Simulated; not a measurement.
Consider the following.

MgSe:
```
MgSe
1.0
    0.00000     2.73606     2.73606
    2.73606     0.00000     2.73606
    2.73606     2.73606     0.00000
Mg Se
1 1
Direct
  0.50000   0.50000   0.50000
  0.00000   0.00000   0.00000
```

This is the r²SCAN-relaxed structure.

Question: All from DFT-r²SCAN with PAW potentials, unless another level is named. Give the Bader charges.

Answer: Mg +1.69, Se -1.69 e.

Space group Fm-3m (rock salt). The r²SCAN relaxation started from a hypothetical tenorite-type cell (C2/c) and ended in rock salt. The volume moved by -30 % from the start of the relaxation.

Potentials: the later of the program's two PAW sets.
